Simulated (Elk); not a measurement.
# From one compound to its isoelectronic neighbours

In a virtual crystal each site holds one averaged atom with a fractional nuclear charge, a model of a random alloy or of doping without local disorder.

The cell is held:

```
cell (Å)
  0.0000 2.5228 2.5228
  2.5228 0.0000 2.5228
  2.5228 2.5228 0.0000
atom  nuclear charge  fractional position
  1  47.91  0.0000 0.0000 0.0000
  2  16.09  0.5000 0.5000 0.5000
```

This is a prototype cell at a chosen volume, and whether it is the ground state is a separate question.

Computed with Elk 11.2.3 (with local patches); functional LDA, with spin–orbit coupling. Settings: a Γ-centred 10×10×10 k mesh, Fermi–Dirac smearing of 0.027 eV, R·Kmax = 7.5, lmax = 8, sphere radii Z=47.91 2.26, Z=16.09 2.26 bohr, no spin polarisation. Methods: all-electron APW+lo with Dirac cores.

The Elk basis is close to the shipped one, so empty levels can be off by a tenth of an eV or more.

Atoms 1, 2 change charge, one up and one down. N(EF) comes from the interpolated density of states, gaps from the mesh and a band path.

| charges | gap (eV) | N(EF), interpolated DOS (states/eV/atom) | sphere electrons − Z, atom 1 | interstitial electrons |
| --- | --- | --- | --- | --- |
| 46.91 (Pd–Ag), 17.09 (Cl–Ar) | 0.59 | 0 | -1.766 | 2.819 |
| 47.41 (Ag–Cd), 16.59 (S–Cl) | ? | 0 | -1.878 | ? |
| 47.91 (Ag–Cd), 16.09 (S–Cl) | 0.03 | 0 | -2.007 | 3.110 |

**Question.** Fill in "interstitial electrons" for the row "47.41 (Ag–Cd), 16.59 (S–Cl)".

**Answer.** 2.946.

**Question.** Give the missing entry: row "47.41 (Ag–Cd), 16.59 (S–Cl)", column "gap (eV)".

**Answer.** 1.03.

**Question.** Where do the band edges lie along the series?

**Answer.** 46.91 (Pd–Ag), 17.09 (Cl–Ar): L → Γ, smallest direct gap on the path 2.90 eV; 47.41 (Ag–Cd), 16.59 (S–Cl): L → X, smallest direct gap on the path 3.13 eV; 47.91 (Ag–Cd), 16.09 (S–Cl): L → X, smallest direct gap on the path 2.91 eV.

Timing: 3 timed runs behind this (inputs of 2 atoms) needed 77 to 82 s of wall time each, on one thread of Arm Neoverse V2. Launch command: `OMP_NUM_THREADS=1 elk`. The hosts were shared with other jobs, which can slow a run.
